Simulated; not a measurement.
The relaxed structure here is a generated cell of Co: the first start was made by placing the elements on the sites of a structure type, and the end was not matched to a known phase here, so it may be hypothetical. Known forms of Co include space group No. 194.

A relaxed structure of Co. Computed with PBE (plane waves to 420 eV, PAW, scalar-relativistic).

```cif
data_Co8
_chemical_formula_sum 'Co8'
_space_group_name_H-M_alt 'P 1'
_space_group_IT_number 1
_cell_length_a 5.28906
_cell_length_b 5.28906
_cell_length_c 5.28906
_cell_angle_alpha 109.471
_cell_angle_beta 109.471
_cell_angle_gamma 109.471
loop_
_space_group_symop_operation_xyz
  'x, y, z'
loop_
_atom_site_label
_atom_site_type_symbol
_atom_site_fract_x
_atom_site_fract_y
_atom_site_fract_z
_atom_site_occupancy
Co1 Co 0.28647 0.28647 0.28647 1
Co2 Co 0.50000 0.00000 0.21353 1
Co3 Co 0.00000 0.21353 0.50000 1
Co4 Co 0.21353 0.50000 0.00000 1
Co5 Co 0.71353 0.71353 0.71353 1
Co6 Co 0.50000 0.00000 0.78647 1
Co7 Co 0.00000 0.78647 0.50000 1
Co8 Co 0.78647 0.50000 0.00000 1
```

### Question
Determine the symmetry and give the standard cell with its independent sites.

### Answer
Space group Ia-3 (No. 206); a = 6.107 Å, b = 6.107 Å, c = 6.107 Å, α = 90.00°, β = 90.00°, γ = 90.00°

```
atom  site  symmetry       x       y       z
----  ----  --------  ------  ------  ------
Co     16c       .3.  0.1432  0.1432  0.1432
```

This is the AFLOW prototype A_cI16_206_c (as in Si).

### Question
Give the shortest distances between elements (the closest pairs, up to four, under 3.6 Å).

### Answer
Co–Co 2.18 Å.

```yaml
volume_per_atom: 14.24 Å³
band_gap: no gap (metallic)
Density of states at the Fermi level: about 1.1 states/eV/atom (0.05 eV Fermi–Dirac broadening, 11×11×11 k-mesh)
magnetic_moment: net 1.73 μB/atom, ferromagnetic
```

Spin state reached: ferromagnetic (net 1.73 μB/atom), from parallel starting moments; other spin orders were not run from this start.

The run could not lose the symmetry of its start, so the end can be a saddle point.
